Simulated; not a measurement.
This is a relaxation of cell and atoms with the program on InGa3O6 on the sites of β-Ga2O3 (relaxed group Cm); the level of theory is PBE. The starting cell was estimated from covalent radii.

```yaml
crystal:
  lattice:
    - [6.22396721, -1.54456254, 0.0]
    - [6.22396721, 1.54456254, 0.0]
    - [-1.4030054, 0.0, 5.72739907]
  atoms:
    - { symbol: Ga, position: [0.6588383, 0.6588383, 0.31473034] }
    - { symbol: Ga, position: [0.3411617, 0.3411617, 0.68526966] }
    - { symbol: Ga, position: [0.0904744, 0.0904744, 0.794786] }
    - { symbol: In, position: [0.9095256, 0.9095256, 0.205214] }
    - { symbol: O, position: [0.49646913, 0.49646913, 0.25666409] }
    - { symbol: O, position: [0.50353087, 0.50353087, 0.74333591] }
    - { symbol: O, position: [0.17337106, 0.17337106, 0.56323016] }
    - { symbol: O, position: [0.82662894, 0.82662894, 0.43676984] }
    - { symbol: O, position: [0.83549502, 0.83549502, 0.89084592] }
    - { symbol: O, position: [0.16450498, 0.16450498, 0.10915408] }
kpoints:
  mp_grid: { grid: [8, 8, 4] }
hamiltonian:
  xc: pbe
scf:
  occupations: { method: fermi_dirac, width: 0.02 }
relax:
  f_tol: 0.005
  cell: {}
output:
  write_density: true
  write_potential: true
  elf: true
  volumetric_format: npy
```

The trajectory has 15 recorded frames, each with positions in Å and forces in eV/Å. The last, and any step after a large change of cell, is solved on a basis re-selected at its cell; pressure is positive in compression.

Step 1: energy 0.0 meV/atom from step 1, largest force component 5.247 eV/Å, pressure +18.30 GPa
```xyz
10
Lattice="6.2240 -1.5446 0.0000 6.2240 1.5446 0.0000 -1.4030 0.0000 5.7274" Properties=species:S:1:pos:R:3:forces:R:3 pbc="T T T"
Ga    7.7596    0.0000    1.8026   -0.2519    0.0000    0.1335
Ga    3.2853    0.0000    3.9248   -0.3092    0.0000   -0.0110
Ga    0.0111    0.0000    4.5521    0.0914    0.0000   -0.0345
In   11.0338    0.0000    1.1753   -0.6351    0.0000    0.3126
O     5.8199    0.0000    1.4700    5.2474    0.0000    1.4491
O     5.2250    0.0000    4.2574    0.1247    0.0000    0.0547
O     1.3679    0.0000    3.2258   -0.1114    0.0000    0.0732
O     9.6770    0.0000    2.5016   -3.1343    0.0000    3.0007
O     9.1503    0.0000    5.1022   -1.0779    0.0000   -4.8875
O     1.8946    0.0000    0.6252    0.0564    0.0000   -0.0909
```

Step 2: energy -117.6 meV/atom from step 1, largest force component 1.347 eV/Å, pressure +3.39 GPa
```xyz
10
Lattice="6.3294 -1.5773 -0.0390 6.3294 1.5773 -0.0390 -1.4626 0.0000 5.8225" Properties=species:S:1:pos:R:3:forces:R:3 pbc="T T T"
Ga    7.9040    0.0000    1.8074   -0.4243    0.0000    0.0415
Ga    3.3187    0.0000    3.9326   -0.2757    0.0000    0.1834
Ga   -0.0267    0.0000    4.6289    0.1610    0.0000   -0.0810
In   11.2063    0.0000    1.1056   -0.2355    0.0000   -0.2049
O     6.0078    0.0000    1.4869    1.3466    0.0000    0.4614
O     5.2937    0.0000    4.3012    0.0433    0.0000    0.0080
O     1.3544    0.0000    3.2872    0.0354    0.0000    0.0275
O     9.7820    0.0000    2.5319   -0.8393    0.0000    0.3595
O     9.2653    0.0000    4.9984   -0.1583    0.0000   -0.6868
O     1.8751    0.0000    0.6425    0.3472    0.0000   -0.1086
```

Step 3: energy -127.0 meV/atom from step 1, largest force component 0.409 eV/Å, pressure +0.31 GPa
```xyz
10
Lattice="6.3408 -1.5701 -0.0298 6.3408 1.5701 -0.0298 -1.4568 0.0000 5.9075" Properties=species:S:1:pos:R:3:forces:R:3 pbc="T T T"
Ga    7.9198    0.0000    1.8365   -0.2149    0.0000    0.0653
Ga    3.3167    0.0000    4.0032   -0.2124    0.0000    0.0239
Ga    0.0024    0.0000    4.7024    0.0402    0.0000   -0.1211
In   11.2053    0.0000    1.1304   -0.1270    0.0000   -0.1120
O     6.0464    0.0000    1.5396    0.4090    0.0000    0.1718
O     5.3112    0.0000    4.3868    0.0015    0.0000    0.0221
O     1.3606    0.0000    3.3322    0.0028    0.0000    0.0771
O     9.7653    0.0000    2.5927   -0.1114    0.0000    0.0214
O     9.2725    0.0000    5.0783    0.0028    0.0000   -0.1571
O     1.9235    0.0000    0.6373    0.2093    0.0000    0.0085
```

Step 4: energy -128.5 meV/atom from step 1, largest force component 0.098 eV/Å, pressure -0.05 GPa
```xyz
10
Lattice="6.3266 -1.5743 -0.0429 6.3266 1.5743 -0.0429 -1.4657 0.0000 5.9050" Properties=species:S:1:pos:R:3:forces:R:3 pbc="T T T"
Ga    7.8978    0.0000    1.8203   -0.0362    0.0000   -0.0270
Ga    3.2854    0.0000    3.9895   -0.0710    0.0000   -0.0211
Ga   -0.0041    0.0000    4.6978   -0.0253    0.0000   -0.0342
In   11.1749    0.0000    1.0984   -0.0809    0.0000   -0.0488
O     6.0397    0.0000    1.5428   -0.0025    0.0000    0.0016
O     5.2857    0.0000    4.3800    0.0181    0.0000    0.0486
O     1.3418    0.0000    3.3240    0.0558    0.0000    0.0641
O     9.7314    0.0000    2.5698    0.0580    0.0000   -0.0463
O     9.2299    0.0000    5.0390    0.0426    0.0000    0.0983
O     1.9556    0.0000    0.6340    0.0410    0.0000   -0.0354
```

Step 5: energy -128.8 meV/atom from step 1, largest force component 0.072 eV/Å, pressure 0.00 GPa
```xyz
10
Lattice="6.2966 -1.5760 -0.0513 6.2966 1.5760 -0.0513 -1.4666 0.0000 5.9231" Properties=species:S:1:pos:R:3:forces:R:3 pbc="T T T"
Ga    7.8567    0.0000    1.8125   -0.0613    0.0000   -0.0144
Ga    3.2639    0.0000    3.9942   -0.0345    0.0000    0.0155
Ga   -0.0059    0.0000    4.7125   -0.0158    0.0000   -0.0248
In   11.1046    0.0000    1.0796   -0.0189    0.0000   -0.0626
O     5.9993    0.0000    1.5389    0.0350    0.0000    0.0036
O     5.2590    0.0000    4.3946   -0.0007    0.0000    0.0257
O     1.3319    0.0000    3.3337    0.0307    0.0000   -0.0074
O     9.6856    0.0000    2.5685    0.0117    0.0000   -0.0375
O     9.1800    0.0000    5.0362    0.0298    0.0000    0.0720
O     1.9580    0.0000    0.6317    0.0242    0.0000    0.0300
```

Q: Estimate where the relaxation ends.

A:
Step 6: energy -128.9 meV/atom from step 1, largest force component 0.019 eV/Å, pressure -0.05 GPa
```xyz
10
Lattice="6.2825 -1.5771 -0.0519 6.2825 1.5771 -0.0519 -1.4639 0.0000 5.9330" Properties=species:S:1:pos:R:3:forces:R:3 pbc="T T T"
Ga    7.8361    0.0000    1.8132    0.0192    0.0000    0.0003
Ga    3.2538    0.0000    4.0002   -0.0086    0.0000   -0.0183
Ga   -0.0054    0.0000    4.7227    0.0031    0.0000    0.0008
In   11.0756    0.0000    1.0741   -0.0146    0.0000   -0.0109
O     5.9836    0.0000    1.5393   -0.0068    0.0000    0.0084
O     5.2462    0.0000    4.4115    0.0094    0.0000   -0.0013
O     1.3287    0.0000    3.3381   -0.0071    0.0000    0.0150
O     9.6647    0.0000    2.5694    0.0041    0.0000    0.0158
O     9.1606    0.0000    5.0427    0.0051    0.0000    0.0044
O     1.9612    0.0000    0.6351   -0.0040    0.0000   -0.0143
```

Step 7: energy -128.9 meV/atom from step 1, largest force component 0.010 eV/Å, pressure +0.01 GPa
```xyz
10
Lattice="6.2836 -1.5766 -0.0518 6.2836 1.5766 -0.0518 -1.4641 0.0000 5.9318" Properties=species:S:1:pos:R:3:forces:R:3 pbc="T T T"
Ga    7.8379    0.0000    1.8131   -0.0004    0.0000   -0.0041
Ga    3.2544    0.0000    3.9984   -0.0010    0.0000   -0.0062
Ga   -0.0053    0.0000    4.7213   -0.0042    0.0000   -0.0020
In   11.0770    0.0000    1.0739   -0.0004    0.0000   -0.0102
O     5.9842    0.0000    1.5413   -0.0013    0.0000    0.0033
O     5.2477    0.0000    4.4097    0.0019    0.0000    0.0028
O     1.3291    0.0000    3.3382    0.0025    0.0000    0.0006
O     9.6665    0.0000    2.5695    0.0001    0.0000    0.0048
O     9.1632    0.0000    5.0414    0.0024    0.0000    0.0093
O     1.9612    0.0000    0.6342    0.0003    0.0000    0.0017
```

Step 8: energy -128.9 meV/atom from step 1, largest force component 0.014 eV/Å, pressure +0.02 GPa
```xyz
10
Lattice="6.2842 -1.5766 -0.0497 6.2842 1.5766 -0.0497 -1.4623 0.0000 5.9306" Properties=species:S:1:pos:R:3:forces:R:3 pbc="T T T"
Ga    7.8397    0.0000    1.8150    0.0026    0.0000   -0.0047
Ga    3.2557    0.0000    3.9981   -0.0005    0.0000   -0.0032
Ga   -0.0045    0.0000    4.7202   -0.0027    0.0000   -0.0001
In   11.0806    0.0000    1.0766   -0.0027    0.0000   -0.0144
O     5.9853    0.0000    1.5464   -0.0002    0.0000    0.0024
O     5.2487    0.0000    4.4123    0.0013    0.0000    0.0011
O     1.3308    0.0000    3.3385    0.0007    0.0000   -0.0016
O     9.6687    0.0000    2.5712   -0.0030    0.0000    0.0056
O     9.1653    0.0000    5.0436    0.0043    0.0000    0.0105
O     1.9603    0.0000    0.6342    0.0000    0.0000    0.0044
```

Step 9: energy -128.9 meV/atom from step 1, largest force component 0.003 eV/Å, pressure -0.01 GPa
```xyz
10
Lattice="6.2867 -1.5766 -0.0485 6.2867 1.5766 -0.0485 -1.4618 0.0000 5.9295" Properties=species:S:1:pos:R:3:forces:R:3 pbc="T T T"
Ga    7.8433    0.0000    1.8155   -0.0021    0.0000   -0.0011
Ga    3.2578    0.0000    3.9970   -0.0007    0.0000   -0.0001
Ga   -0.0042    0.0000    4.7190   -0.0021    0.0000   -0.0032
In   11.0867    0.0000    1.0777    0.0009    0.0000   -0.0004
O     5.9877    0.0000    1.5510    0.0024    0.0000    0.0000
O     5.2511    0.0000    4.4136    0.0010    0.0000    0.0004
O     1.3325    0.0000    3.3386    0.0000    0.0000   -0.0005
O     9.6729    0.0000    2.5716   -0.0007    0.0000    0.0010
O     9.1711    0.0000    5.0446    0.0007    0.0000    0.0009
O     1.9597    0.0000    0.6342    0.0006    0.0000    0.0031
```

Step 10: energy -133.6 meV/atom from step 1, largest force component 0.005 eV/Å, pressure +0.59 GPa
```xyz
10
Lattice="6.2867 -1.5766 -0.0485 6.2867 1.5766 -0.0485 -1.4618 0.0000 5.9295" Properties=species:S:1:pos:R:3:forces:R:3 pbc="T T T"
Ga    7.8433    0.0000    1.8155   -0.0024    0.0000    0.0016
Ga    3.2578    0.0000    3.9970   -0.0002    0.0000   -0.0032
Ga   -0.0042    0.0000    4.7190   -0.0035    0.0000   -0.0026
In   11.0867    0.0000    1.0777    0.0024    0.0000   -0.0010
O     5.9877    0.0000    1.5510    0.0025    0.0000   -0.0011
O     5.2511    0.0000    4.4136   -0.0009    0.0000    0.0003
O     1.3325    0.0000    3.3386    0.0041    0.0000   -0.0047
O     9.6729    0.0000    2.5716   -0.0030    0.0000    0.0032
O     9.1711    0.0000    5.0446   -0.0013    0.0000    0.0027
O     1.9597    0.0000    0.6342    0.0023    0.0000    0.0050
```

Step 11: energy -133.4 meV/atom from step 1, largest force component 0.042 eV/Å, pressure -0.25 GPa
```xyz
10
Lattice="6.2833 -1.5796 -0.0643 6.2833 1.5796 -0.0643 -1.4756 0.0000 5.9567" Properties=species:S:1:pos:R:3:forces:R:3 pbc="T T T"
Ga    7.8295    0.0000    1.8075    0.0136    0.0000   -0.0235
Ga    3.2491    0.0000    4.0054    0.0086    0.0000    0.0266
Ga   -0.0115    0.0000    4.7390   -0.0190    0.0000    0.0193
In   11.0661    0.0000    1.0561    0.0108    0.0000   -0.0424
O     5.9756    0.0000    1.5345   -0.0144    0.0000   -0.0075
O     5.2443    0.0000    4.4115    0.0063    0.0000    0.0084
O     1.3229    0.0000    3.3515    0.0154    0.0000   -0.0283
O     9.6619    0.0000    2.5608   -0.0359    0.0000    0.0022
O     9.1619    0.0000    5.0394    0.0103    0.0000    0.0250
O     1.9559    0.0000    0.6345    0.0043    0.0000    0.0201
```

Step 12: energy -133.5 meV/atom from step 1, largest force component 0.014 eV/Å, pressure 0.00 GPa
```xyz
10
Lattice="6.2799 -1.5794 -0.0632 6.2799 1.5794 -0.0632 -1.4737 0.0000 5.9507" Properties=species:S:1:pos:R:3:forces:R:3 pbc="T T T"
Ga    7.8272    0.0000    1.8035   -0.0043    0.0000    0.0140
Ga    3.2472    0.0000    4.0040   -0.0052    0.0000   -0.0030
Ga   -0.0114    0.0000    4.7350    0.0044    0.0000   -0.0069
In   11.0607    0.0000    1.0568    0.0045    0.0000   -0.0009
O     5.9729    0.0000    1.5328   -0.0005    0.0000   -0.0041
O     5.2413    0.0000    4.4110   -0.0005    0.0000    0.0033
O     1.3223    0.0000    3.3462    0.0023    0.0000    0.0002
O     9.6555    0.0000    2.5607    0.0000    0.0000   -0.0020
O     9.1560    0.0000    5.0373   -0.0006    0.0000    0.0035
O     1.9583    0.0000    0.6345    0.0000    0.0000   -0.0042
```

Step 13: energy -133.5 meV/atom from step 1, largest force component 0.008 eV/Å, pressure 0.00 GPa
```xyz
10
Lattice="6.2807 -1.5793 -0.0623 6.2807 1.5793 -0.0623 -1.4731 0.0000 5.9502" Properties=species:S:1:pos:R:3:forces:R:3 pbc="T T T"
Ga    7.8282    0.0000    1.8064    0.0004    0.0000   -0.0076
Ga    3.2482    0.0000    4.0040    0.0013    0.0000    0.0014
Ga   -0.0105    0.0000    4.7348   -0.0015    0.0000    0.0065
In   11.0628    0.0000    1.0579    0.0004    0.0000   -0.0004
O     5.9744    0.0000    1.5320   -0.0007    0.0000    0.0027
O     5.2424    0.0000    4.4123    0.0010    0.0000   -0.0037
O     1.3229    0.0000    3.3459    0.0006    0.0000    0.0002
O     9.6575    0.0000    2.5618   -0.0013    0.0000    0.0034
O     9.1572    0.0000    5.0384   -0.0007    0.0000   -0.0041
O     1.9586    0.0000    0.6347    0.0005    0.0000    0.0016
```

Step 14: energy -133.5 meV/atom from step 1, largest force component 0.001 eV/Å, pressure 0.00 GPa
```xyz
10
Lattice="6.2805 -1.5793 -0.0625 6.2805 1.5793 -0.0625 -1.4733 0.0000 5.9504" Properties=species:S:1:pos:R:3:forces:R:3 pbc="T T T"
Ga    7.8279    0.0000    1.8056   -0.0001    0.0000   -0.0002
Ga    3.2480    0.0000    4.0040    0.0003    0.0000   -0.0001
Ga   -0.0107    0.0000    4.7351   -0.0005    0.0000    0.0007
In   11.0622    0.0000    1.0575    0.0003    0.0000   -0.0003
O     5.9739    0.0000    1.5324    0.0001    0.0000    0.0001
O     5.2423    0.0000    4.4117    0.0000    0.0000   -0.0002
O     1.3228    0.0000    3.3461    0.0000    0.0000   -0.0002
O     9.6569    0.0000    2.5615    0.0001    0.0000    0.0003
O     9.1569    0.0000    5.0380   -0.0001    0.0000    0.0000
O     1.9586    0.0000    0.6347    0.0000    0.0000   -0.0001
```

Step 15: energy -133.7 meV/atom from step 1, largest force component 0.001 eV/Å, pressure +0.01 GPa
```xyz
10
Lattice="6.2805 -1.5793 -0.0625 6.2805 1.5793 -0.0625 -1.4733 0.0000 5.9504" Properties=species:S:1:pos:R:3:forces:R:3 pbc="T T T"
Ga    7.8279    0.0000    1.8056   -0.0002    0.0000    0.0000
Ga    3.2480    0.0000    4.0040    0.0003    0.0000   -0.0003
Ga   -0.0107    0.0000    4.7351   -0.0006    0.0000    0.0008
In   11.0622    0.0000    1.0575    0.0003    0.0000   -0.0004
O     5.9739    0.0000    1.5324    0.0002    0.0000    0.0000
O     5.2423    0.0000    4.4117    0.0000    0.0000   -0.0002
O     1.3228    0.0000    3.3461    0.0002    0.0000   -0.0004
O     9.6569    0.0000    2.5615   -0.0001    0.0000    0.0005
O     9.1569    0.0000    5.0380   -0.0003    0.0000    0.0001
O     1.9586    0.0000    0.6347    0.0001    0.0000   -0.0001
```

In 13 steps the volume changed by +6.9 %; between the first SCF and the last, each on a basis chosen for its cell, the energy fell by 134 meV an atom. At the end: space group Cm (No. 8), monoclinic; conventional cell a = 12.562 Å, b = 3.159 Å, c = 6.130 Å, β = 104.5°, 11.77 Å³ an atom. Ga has 6 O at 1.87–2.17 Å; Ga has 6 O at 1.96–2.10 Å; Ga has 4 O at 1.90–1.93 Å; In has 4 O at 2.02–2.06 Å; O has 1 Ga at 1.87 Å and 2 In at 2.02 Å; O has 3 Ga at 1.90–2.04 Å; O has 4 Ga at 1.93–2.17 Å; O has 3 Ga at 1.98–2.10 Å and 1 In at 2.06 Å (further sites aren't listed).

Command: `dft run input.yaml --threads 2 --pin off --max-ram 20275MiB --backend cpu --events-out ev --progress --plain --runs-dir out`. Wall time 3.9 min on 2 threads of AMD EPYC 7R13 Processor (Zen 3), on a shared host, load about 1.3 per core; peak host memory 0.87 GiB.

Spin-unpolarised throughout. Whether this structure exists isn't addressed.
